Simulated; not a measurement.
The relaxed structure here is a generated cell of CoSi2: the first start was made by placing the elements on the sites of a structure type, and the end was not matched to a known phase here, so it may be hypothetical. Known forms of CoSi2 include space group No. 225.

The end point of a relaxation of CoSi₂. Space group Pnma (No. 62), AFLOW prototype A2B_oP12_62_2c_c (C23, as in PbCl2). Method: PBE (plane waves to 420 eV, PAW, scalar-relativistic).

Space group Pnma (No. 62); a = 6.1105 Å, b = 3.2967 Å, c = 7.2720 Å, α = 90.00°, β = 90.00°, γ = 90.00°

```
atom  site  symmetry       x       y       z
----  ----  --------  ------  ------  ------
Si      4c       .m.  0.0557  0.2500  0.3546
Si      4c       .m.  0.1326  0.2500  0.9397
Co      4c       .m.  0.2427  0.7500  0.1445
```

- Volume per atom = 12.21 Å³
- Band gap = no gap (metallic)
- Density of states at the Fermi level = about 0.52 states/eV/atom (0.05 eV Fermi–Dirac broadening, 6×11×5 k-mesh)
- Magnetic moment = zero (the starting moments vanished)
- Shortest distances = Co–Si 2.28 Å; Si–Si 2.47 Å; Co–Co 3.30 Å
- k-mesh = 6×11×5

Band energies at high-symmetry points (eV from the Fermi level; labels of this space group; no spin-orbit coupling), from −5 eV up to 1.5 eV:

```json
[
 {"point": "Γ", "energies": "-4.41 -3.91 -3.75 -3.42 -3.38 -3.27 -3.20 -2.93 -2.88 -2.63 -2.52 -2.25 -2.24 -2.22 -2.17 -1.97 -1.96 -1.92 -1.79 -1.68 -1.65 -1.01 0.39 0.89"},
 {"point": "X", "energies": "-4.55 -4.55 -3.80 -3.80 -3.62 -3.62 -3.34 -3.34 -2.98 -2.98 -2.69 -2.69 -2.59 -2.59 -2.13 -2.13 -1.88 -1.88 -1.79 -1.79 -1.48 -1.48 -0.76 -0.76 0.03 0.03 1.35 1.35"},
 {"point": "S", "energies": "-4.07 -4.07 -4.07 -4.07 -2.89 -2.89 -2.89 -2.89 -2.59 -2.59 -2.59 -2.59 -2.31 -2.31 -2.31 -2.31 -1.13 -1.13 -1.13 -1.13 -0.05 -0.05 -0.05 -0.05"},
 {"point": "Y", "energies": "-4.66 -4.66 -4.56 -4.56 -3.33 -3.33 -2.73 -2.73 -2.65 -2.65 -2.44 -2.44 -2.36 -2.36 -2.17 -2.17 -1.23 -1.23 -1.12 -1.12 -0.66 -0.66 -0.25 -0.25 0.41 0.41"},
 {"point": "Z", "energies": "-4.37 -4.37 -3.26 -3.26 -3.14 -3.14 -2.69 -2.69 -2.65 -2.65 -2.55 -2.55 -2.06 -2.06 -1.95 -1.95 -1.77 -1.77 -1.34 -1.34 -0.43 -0.43 -0.21 -0.21"},
 {"point": "U", "energies": "-4.96 -4.96 -3.30 -3.30 -3.22 -3.22 -3.02 -3.02 -2.85 -2.85 -2.08 -2.08 -2.06 -2.06 -1.99 -1.99 -1.86 -1.86 -1.16 -1.16 -1.07 -1.07 0.77 0.77 1.01 1.01"},
 {"point": "R", "energies": "-4.12 -4.12 -4.12 -4.12 -3.54 -3.54 -3.54 -3.54 -2.60 -2.60 -2.60 -2.60 -2.40 -2.40 -2.40 -2.40 -1.13 -1.13 -1.13 -1.13 -0.20 -0.20 -0.20 -0.20 1.14 1.14 1.14 1.14"},
 {"point": "T", "energies": "-4.51 -4.51 -3.89 -3.89 -3.55 -3.55 -3.28 -3.28 -2.70 -2.70 -2.66 -2.66 -2.27 -2.27 -2.19 -2.19 -1.26 -1.26 -1.11 -1.11 -0.74 -0.74 -0.07 -0.07 0.64 0.64 1.47 1.47"}
]
```

No spin polarisation in the result: the starting moments vanished. A magnetic state may lie lower.

The run could not lose the symmetry of its start: the end is stationary, and may be a saddle point rather than a minimum.
